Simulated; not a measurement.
Input and command of a plane-wave DFT calculation:

```yaml
crystal:
  lattice:
    - [-3.6825349257, 0.0, 3.6597919909]
    - [-3.6825349257, 0.0, -3.6597919909]
    - [-1.8412674628, -7.2960000319, 0.0]
  atoms:
    - { symbol: Ir, position: [0.4277313819, 0.6777313819, 0.7890744724] }
    - { symbol: Hf, position: [0.9277313819, 0.1777313819, 0.7890744724] }
    - { symbol: Hf, position: [0.5722686181, 0.3222686181, 0.2109255276] }
    - { symbol: Si, position: [0.5978601349, 0.8478601349, 0.1085594603] }
    - { symbol: Si, position: [0.0978601349, 0.3478601349, 0.1085594603] }
    - { symbol: Si, position: [0.4021398651, 0.1521398651, 0.8914405397] }
    - { symbol: Si, position: [0.9021398651, 0.6521398651, 0.8914405397] }
    - { symbol: Si, position: [0.7498590855, 0.9998590855, 0.5005636581] }
    - { symbol: Si, position: [0.2498590855, 0.4998590855, 0.5005636581] }
    - { symbol: Si, position: [0.2501409145, 0.0001409145, 0.4994363419] }
    - { symbol: Si, position: [0.7501409145, 0.5001409145, 0.4994363419] }
basis:
  ecutwfc: 420
  xc_grid: 2
kpoints:
  mp_grid: { grid: [5, 5, 3], shift: [0.0, 0.0, 0.0] }
hamiltonian:
  xc: pbe
scf:
  occupations: { method: gaussian, width: 0.1 }
output:
  forces: true
  stress: false
  eigenvalues: true
  write_density: true
  write_potential: true
  elf: true
  volumetric_format: npy
relax:
  adjacent_minimum: "off"
  f_tol: 0.02
  max_steps: 60
```

```bash
dft run input.yaml --threads 4 --pin off --max-ram 10240MiB --backend cpu --events-out ev --progress --plain --runs-dir out
```

Processor: Arm Neoverse V2, 4 threads, on a host shared with other jobs.

Problem. Estimate time, memory and problem size.

Solution. About 4.4 min on 4 threads of Arm Neoverse V2, with other jobs on the host, peak memory 0.82 GiB. It solves 62 bands at 38 k points (the mesh reduced by symmetry) with about 3855 plane waves, in 94 SCF iterations over 15 ionic steps.
